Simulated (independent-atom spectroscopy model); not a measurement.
# SmNi₂Sb₂: ion backscattering

Material: SmNi₂Sb₂, density 9.535 g/cm³ (from a cell in the Crystallography Open Database). Calculated for a thin film: kinematic factor at the mean atomic weight, Rutherford cross section in the laboratory frame with L'Ecuyer screening, area = atoms × cross section. Energy loss, isotope splitting and nuclear resonances are left out, resolution is ideal, and atoms about as light as the ion give no peak.

Input settings:

```yaml
task: "rbs"
elements: ["Sm", "Ni", "Sb"]
counts: [1, 2, 2]
density: 9.535   # g/cm^3
ion: "He"
ion_energy: 2.0   # MeV
scattering_angle: 170   # deg
```

Conditions: 2 MeV ⁴He ions, scattering angle 170°.

```tsv
energy (keV)	assignment	relative intensity	kinematic factor	cross section (b/sr)
1525	Ni	30.1	0.7625	1.02
1755	Sb	100.0	0.8776	3.38
1799	Sm	73.7	0.8997	4.99
```
